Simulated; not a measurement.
CoPtW:
```xyz
3
Lattice="2.7149 0.0000 0.0000 -1.3574 2.3512 0.0000 0.0000 0.0000 6.4709" Properties=species:S:1:pos:R:3 pbc="T T T"
Co     0.0000     0.0000     6.4274
Pt     0.0000     1.5674     2.1066
W      1.3574     0.7837     4.4079
```
The run is spin-polarised; directions of the spins, atom by atom: ↑ 0 0.

Relaxed with PBEsol. Special points in fractions of this cell's reciprocal vectors: Γ (0.000, 0.000, 0.000); M (0.500, 0.000, 0.000); K (0.333, 0.333, 0.000); A (0.000, 0.000, 0.500); L (0.500, 0.000, 0.500); H (0.333, 0.333, 0.500).

Task: List the band energies nearest the Fermi level at these points for PBEsol in a plane-wave PAW code.

Result: In eV from the Fermi level; about four levels below and three above (degenerate sets whole), none deeper than 8.9 eV; points with the same levels are listed once.

```tsv
k	below	above
Γ ↑	-1.81 -1.81 -1.18 -0.89 -0.89	0.06 0.06 3.40 3.40
M ↑	-2.38 -1.75 -1.60 -0.52	0.07 0.80 2.02
K ↑	-1.88 -1.33 -0.30 -0.03	0.05 0.10 1.81
A ↑	-1.59 -1.59 -1.46 -1.46	0.18 0.18 0.26
L ↑	-1.05 -0.83 -0.51 -0.24	0.08 0.76 2.17
H ↑	-2.37 -1.45 -0.45 -0.18	0.28 0.65 2.65
Γ ↓	-1.08 -1.08 -0.87 -0.48 -0.48	0.32 0.32 3.36 3.36
M ↓	-2.63 -1.97 -1.24 -1.11	0.09 0.58 1.37
K ↓	-2.12 -1.48 -0.66 -0.34	0.12 0.65 0.65
A ↓	-1.10 -1.10 -0.82 -0.82	0.24 0.40 0.40
L ↓	-1.04 -0.73 -0.55 -0.23	0.11 0.58 1.20
H ↓	-2.33 -1.98 -0.72 -0.48	0.32 0.85 0.88
```

Space group P3m1. The start of the workflow was typed in or built on a structure type; neither database checked (COD, Materials Project) lists it. Whether it is the stable phase at ambient conditions was not checked. Symmetry was held in the PBEsol relaxation; whether a distortion lowers the energy is not shown. The final state is ferromagnetic, chosen from 4 collinear starts compared on coarse meshes (ties went to the first, and starts can fall back to one state), not a proven ground state. Scalar-relativistic: spin–orbit coupling is off unless named, which matters more the heavier the elements.

Potentials: the later of the program's two PAW sets.
